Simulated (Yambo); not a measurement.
Yambo run on a free-standing WS2 bilayer (symmetry P-3m1, slab cell 28.2 Å high). The wavefunctions come from this Quantum ESPRESSO step (PBE, PseudoDojo standard norm-conserving files, scalar-relativistic):

```
&CONTROL
  calculation = 'nscf'
  pseudo_dir = './pseudo'
  outdir = './out'
/
&SYSTEM
  ibrav = 0
  nat = 6
  ntyp = 2
  ecutwfc = 74.0
  ecutrho = 296.0
  occupations = 'fixed'
  force_symmorphic = .true.
  nbnd = 172
  assume_isolated = '2D'
/
&ELECTRONS
  conv_thr = 6.000000000000001e-09
  diago_full_acc = .true.
  diago_thr_init = 1e-08
/
ATOMIC_SPECIES
S 32.0600 S.upf
W 183.8400 W.upf
CELL_PARAMETERS angstrom
  3.156394719614   0.000000000000   0.000000000000
 -1.578197359807   2.733518011557   0.000000000000
  0.000000000000   0.000000000000  28.200000000000
ATOMIC_POSITIONS crystal
S   0.333333333000   0.666666667000  -0.163697696000
S   0.333333333000   0.666666667000  -0.051947715200
S   0.666666666333   0.333333333667   0.051947715200
S   0.666666666333   0.333333333667   0.163697696000
W   0.666666666333   0.333333333667  -0.107789376400
W   0.333333333000   0.666666667000   0.107789376400
K_POINTS automatic
6 6 1 0 0 0
```

Yambo input:

```
rim_cut
gw0
dyson
el_el_corr
HF_and_locXC
ppa
em1d
rim_w
RandQpts= 1000000
RandGvec= 2 Ry
CUTGeo= "slab z"
EXXRLvcs= 74 Ry
VXCRLvcs= 296 Ry
Chimod= "HARTREE"
% BndsRnXp
 3 | 171 |
%
NGsBlkXp= 6 Ry
% LongDrXp
 1.0 | 1.0 | 0.0 |
%
RandGvecW= 1000 mRy
PPAPntXp= 27.2114 eV
% GbndRnge
 1 | 171 |
%
GTermKind= "BG"
DysSolver= "n"
ExtendOut
% QPkrange
 1 | 1 | 26 | 27 |
 4 | 4 | 26 | 27 |
 5 | 5 | 26 | 27 |
 7 | 7 | 26 | 27 |
%
```

k points by index: 1 = Γ, 4 = M, 5 = (0.167, 0.167), 7 = K.

Resulting energies as the program prints them:

```
#    K-point    Band    Eo [eV]    E [eV]    E-Eo [eV]    Vxc [eV]    Vnlxc [eV]    Sc|Eo [eV]    Sc|E [eV]    dSc/dw|Eo [eV]    Re(Z)    Im(Z)
#
    1    26    0.000000    0.081632    0.081632    -15.21988    -15.78961    0.677923    0.651366    -8.868479    0.754188    -0.002805
    1    27    2.496715    3.125052    0.628337    -15.18562    -10.61181    -3.738302    -3.945475    -8.967903    0.752115    -0.002935
    4    26    -1.339391    -1.442705    -0.103314    -14.01577    -15.57320    1.420612    1.454116    -8.807500    0.755465    -0.002774
    4    27    2.530511    3.428150    0.897639    -17.57980    -12.12693    -4.251489    -4.555239    -9.204107    0.747233    -0.003338
    5    26    -1.294507    -1.213903    0.080605    -15.23737    -16.39910    1.269015    1.242328    -9.029562    0.750836    -0.002818
    5    27    1.353627    1.911715    0.558088    -14.31639    -10.23160    -3.349531    -3.526699    -8.634336    0.759114    -0.002886
    7    26    -0.369986    -0.246089    0.123897    -15.31067    -15.68134    0.534710    0.494562    -8.827654    0.755043    -0.002805
    7    27    1.510553    2.254749    0.744196    -16.36647    -12.02415    -3.356749    -3.598123    -8.822612    0.755148    -0.002889
```
(The two width columns are left out.) Convergence of these settings isn't established.

Spin-orbit coupling is not included.

Geometry relaxed with PBE+D3(BJ).
